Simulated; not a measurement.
CeSi2Os2 in space group I4/mmm (No. 139; Ce on 2a, Si on 4e, Os on 4d), DFT-PBE with PAW potentials, all energies at zero smearing, with the estimated change up to a 700 eV cutoff added, with one set of potentials and settings (totals compare only within such a set). Cell of 5 atoms (1 Ce, 2 Si, 2 Os): -30619.803 eV.

```
element                reference phase  E (eV/atom)
-------  -----------------------------  -----------
Ce          Fm-3m, 1 atoms in the cell   -6575.5970
Si          Fd-3m, 2 atoms in the cell    -635.8096
Os       P6_3/mmc, 2 atoms in the cell  -11384.5491
```

Formation energy per atom, worked out: (-30619.803 − 1×(-6575.5970) − 2×(-635.8096) − 2×(-11384.5491))/5 = -0.698 eV/atom (-67 kJ per mol of atoms), at 0 K, without zero-point energy or fitted corrections.

The first step of the workflow began from a Materials Project structure, measured or hypothetical; the Crystallography Open Database copy checked does not list it. Its standing as an ambient phase is unchecked. Symmetry was held in the PBE relaxation; its stability against distortions is not shown here. The workflow began spin-polarised and lost its moments. The 4f shell is in the valence. No Hubbard U is applied. The references are the lowest solids computed at this level, not always the standard phases. Spin–orbit coupling is left out wherever it is not named.

Potentials: the later of the program's two PAW sets.
